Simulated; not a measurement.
Here is the system:

NaCl:
Space group Pm-3m (No. 221); a = b = c = 3.4469 Å, α = β = γ = 90.00°

| atom | site | symmetry | x | y | z |
|---|---|---|---|---|---|
| Na | 1a | m-3m | 0.0000 | 0.0000 | 0.0000 |
| Cl | 1b | m-3m | 0.5000 | 0.5000 | 0.5000 |

This is the PBEsol-relaxed structure.

### Question
All from DFT-PBEsol with PAW potentials, unless another level is named. Predict the Born charges (a third of the trace).

### Answer
Na +1.18, Cl -1.18 e.

### Question
Next, the electronic dielectric constant ε∞ (DFPT)?

### Answer
2.79.

### Question
Next, the static dielectric constant ε0 (ions relaxed, cell fixed)?

### Answer
15.2.

This is a known high-pressure phase of the composition, computed here at zero pressure and temperature. Symmetry was held in the PBEsol relaxation. At this level the phase is dynamically unstable (imaginary phonons).

Potentials: the later of the program's two PAW sets.
